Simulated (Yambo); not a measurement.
Yambo run on Li4NH (space group I4_1/a, No. 88). The wavefunctions come from this Quantum ESPRESSO step (PBEsol, PseudoDojo standard norm-conserving files, scalar-relativistic):

```
&CONTROL
  calculation = 'nscf'
  pseudo_dir = './pseudo'
  outdir = './out'
/
&SYSTEM
  ibrav = 0
  nat = 12
  ntyp = 3
  ecutwfc = 84.0
  ecutrho = 336.0
  occupations = 'fixed'
  force_symmorphic = .true.
  nbnd = 121
/
&ELECTRONS
  conv_thr = 1.2000000000000002e-08
  diago_full_acc = .true.
  diago_thr_init = 1e-08
/
ATOMIC_SPECIES
H 1.0080 H.upf
Li 6.9400 Li.upf
N 14.0070 N.upf
CELL_PARAMETERS angstrom
 -2.406110000000   2.406110000000   4.919950000000
  2.406110000000  -2.406110000000   4.919950000000
  2.406110000000   2.406110000000  -4.919950000000
ATOMIC_POSITIONS crystal
H   0.000000000000   0.000000000000   0.000000000000
H   0.750000000000   0.250000000000   0.500000000000
Li   0.199860000000   0.097400000000   0.481500000000
Li   0.847400000000   0.865900000000   0.397540000000
Li   0.615900000000   0.718360000000   0.518500000000
Li   0.468360000000   0.449860000000   0.602460000000
Li   0.550140000000   0.152600000000   0.018500000000
Li   0.902600000000   0.384100000000   0.102460000000
Li   0.134100000000   0.531640000000   0.981500000000
Li   0.281640000000   0.800140000000   0.897540000000
N   0.500000000000   0.500000000000   0.000000000000
N   0.250000000000   0.750000000000   0.500000000000
K_POINTS automatic
4 4 4 0 0 0
```

Yambo input:

```
rim_cut
gw0
dyson
el_el_corr
HF_and_locXC
ppa
em1d
RandQpts= 1000000
RandGvec= 1 Ry
EXXRLvcs= 84 Ry
VXCRLvcs= 336 Ry
Chimod= "HARTREE"
% BndsRnXp
 9 | 120 |
%
NGsBlkXp= 6 Ry
% LongDrXp
 1.0 | 1.0 | 1.0 |
%
PPAPntXp= 27.2114 eV
% GbndRnge
 1 | 120 |
%
GTermKind= "BG"
DysSolver= "n"
ExtendOut
% QPkrange
 1 | 1 | 18 | 19 |
 3 | 3 | 18 | 19 |
 6 | 6 | 18 | 19 |
 8 | 8 | 18 | 19 |
 13 | 13 | 18 | 19 |
 14 | 14 | 18 | 19 |
%
```

k points by index: 1 = Γ, 3 = X, 6 = N, 8 = P, 13 = Z, 14 = (0, -0.25, 0.5).

The o-*.qp file then holds:

```
#    K-point    Band    Eo [eV]    E [eV]    E-Eo [eV]    Vxc [eV]    Vnlxc [eV]    Sc|Eo [eV]    Sc|E [eV]    dSc/dw|Eo [eV]    Re(Z)    Im(Z)
#
    1    18    -0.331742    -0.798749    -0.467007    -14.41739    -18.18920    3.137831    3.304803    -9.724429    0.736714    -0.002257
    1    19    1.954253    2.354038    0.399784    -7.233660    -3.451504    -3.284798    -3.382372    -6.638532    0.803879    -0.001781
    3    18    -0.125455    -0.565755    -0.440300    -14.80715    -18.67104    3.266341    3.423587    -9.713109    0.736940    -0.002263
    3    19    3.573046    4.236725    0.663678    -10.25364    -6.118080    -3.281165    -3.471882    -7.816630    0.776838    -0.002541
    6    18    -0.219285    -0.653718    -0.434432    -14.04441    -17.56428    2.933594    3.085438    -9.506398    0.741089    -0.002240
    6    19    2.392856    2.906665    0.513809    -9.826534    -6.412569    -2.760011    -2.900155    -7.419990    0.785739    -0.001863
    8    18    -0.006080    -0.429482    -0.423403    -14.97961    -18.80027    3.246177    3.397259    -9.704697    0.737108    -0.002235
    8    19    3.568153    4.236567    0.668414    -10.44627    -6.338710    -3.247179    -3.439149    -7.810886    0.776957    -0.003569
    13    18    -0.305085    -0.737748    -0.432663    -14.63115    -18.42109    3.201532    3.357277    -9.790253    0.735403    -0.002237
    13    19    4.093249    4.574269    0.481020    -8.220652    -3.949075    -3.665442    -3.790557    -7.074426    0.793657    -0.002131
    14    18    0.000000    -0.414886    -0.414886    -14.91855    -18.66704    3.185997    3.333608    -9.676386    0.737674    -0.002223
    14    19    2.737676    3.310939    0.573263    -9.385566    -5.580739    -3.077154    -3.231564    -7.327354    0.787847    -0.001869
```
(The two width columns are left out.) Convergence of these settings isn't established.

Geometry of the Materials Project entry, not relaxed at this level.
